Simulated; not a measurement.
**Ti3C2F2 as a free-standing sheet: computed properties**

Ti$_{3}$C$_{2}$F$_{2}$:
```xyz
7
Lattice="3.0564 0.0000 0.0000 -1.5282 2.6469 0.0000 0.0000 0.0000 41.0000" Properties=species:S:1:pos:R:3 pbc="T T F"
F      0.0000     0.0000    16.9128
Ti     0.0000     1.7646    18.1499
C      1.5282     0.8823    19.2122
Ti     0.0000     0.0000    20.5000
C      0.0000     1.7646    21.7878
Ti     1.5282     0.8823    22.8501
F      0.0000     0.0000    24.0872
```
Free-standing layer in the xy plane with vacuum along z and no interaction between images.

Method: DFT-r²SCAN+D4 with PAW potentials. Lattice and atoms are relaxed at this level; other levels are named.

**Structure**

```json
{
  "In-plane lattice": "a = 3.056 Å",
  "distance_between_the_outermost_nuclei": "7.17 Å"
}
```

**Electronic structure**

```json
{
 "electronic_character": "metallic",
 "work_function": "4.52 eV"
}
```

**Charges**

```json
{
  "bader_charges": "F -0.78, Ti +1.72 to +1.86, C -1.93 e"
}
```

Space group P-3m1 (M3X2T2 MXene-type). The layer was typed in or built on a layer type; whether it exists free-standing was not checked. The r²SCAN+D4 relaxation kept the symmetry of its start; whether a distortion lowers the energy is not shown. No spin polarisation was allowed. Without spin polarisation and U, an open-shell compound can come out a false metal.

Potentials: the later of the program's two PAW sets.
